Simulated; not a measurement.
Input file of a DFT run on AgAt with the program:

```yaml
crystal:
  lattice:
    - [0.0, 3.5187288538, 3.5187288538]
    - [3.5187288538, 0.0, 3.5187288538]
    - [3.5187288538, 3.5187288538, 0.0]
  atoms:
    - { symbol: Ag, position: [0.0, 0.0, 0.0] }
    - { symbol: At, position: [0.75, 0.75, 0.75] }
basis:
  ecutwfc: 600
  ecutrho_ratio: 5
kpoints:
  mp_grid: { grid: [8, 8, 8] }
hamiltonian:
  xc: pbe
scf:
  occupations: { method: gaussian, width: 0.05 }
output:
  forces: true
  stress: true
  eigenvalues: true
```

Launched as:
```sh
dft run input.yaml --threads 2 --pin off --max-ram 3072MiB --backend cpu --events-out ev --progress --plain --runs-dir out
```

The structure was built from a prototype; whether the compound forms in it isn't claimed.

Task: What will the run give?

Result: Pressure -1.8 GPa, gap on the mesh 0.60 eV (PBE, scalar-relativistic).

Task: About how long does the run take on 2 threads of Arm Neoverse N1 (shared host), and how much memory does it need?

Result: About 7.4 s, with a peak of 0.42 GiB.

The output:

```
Warning: basis.ecutwfc = 600 eV is below the records' recommended 620 eV, and the density's cutoff is lower with it unless basis.ecutrho_ratio is high enough to keep the records' density cutoff: compare with a run at a higher cutoff
Pseudopotentials: kind: paw
Pseudopotential: Ag, paw, valence charge 19, recommended cutoff 420 eV (normal), Ag.paw
Pseudopotential: At, paw, valence charge 25, recommended cutoff 620 eV (normal), At.paw
Crystal: 2 atoms, lattice volume = 87.134 Å³
Basis set: ecut = 600 eV, 2891 PW (Γ), exchange–correlation on 90×90×90 points (8 copies of the dense FFT grid, shifted against one another)
Bands: 27, of which v1, the nominal top of the filled ones, is band 22 counted from 1 (21 counted from 0)
Symmetry: 24 space group operations
Space group: F-43m (ITA 216), of the structure as read, at distance tolerance 4.4e-5 Å
k-points: 29 of 512 (time reversal used)
Initial density: superposition of atomic densities (chi_scale 0.1, normalization cell, long waves kept (reshape's long-wave potential 0.00 eV rms))
Initial wavefunctions: pseudopotential atomic-orbital guess
Functional: x = pbe(κ = 0.804, μ = 0.21951), c = pbe(β = 0.06672)
```

SCF trace (energy estimate counted from the last row):
```
iteration  ΔE (eV)  density residual (eV)
        1   -0.105                3.65e-1
        2   -0.022                9.62e-2
        3  1.4e-03                5.81e-3
        4  2.7e-04                9.03e-4
        5  1.1e-04                1.38e-5
        6  1.0e-06                3.68e-7
        7    0.000                1.05e-8
```

```
SCF 1 converged in 7 iterations: F = -25345.469538 eV  dr2 = 1.05e-8
SCF converged after 7 iterations
Free energy (F): -25345.469538 eV
E sigma→0 (E₀):  -25345.469538 eV
Fermi energy:    5.776228 eV
--- Forces (eV/Å), atoms counted from 1 ---
  atom   1  Ag     0.00000000     0.00000000     0.00000000
  atom   2  At     0.00000000     0.00000000     0.00000000
--- Stress (GPa, compression-positive) ---
       -1.795975       0.000000       0.000000
        0.000000      -1.795975       0.000000
        0.000000       0.000000      -1.795975
  P = ⅓ Tr σ = -1.7960 GPa (-17.960 kbar)
```

Absolute energies hang on the potentials; compare differences alone.

Semilocal functionals underestimate band gaps, commonly by a third or more. For elements this heavy, spin–orbit coupling would shift levels and gaps; it isn't included here. The cutoff lies a little under the one recommended for one of the datasets.
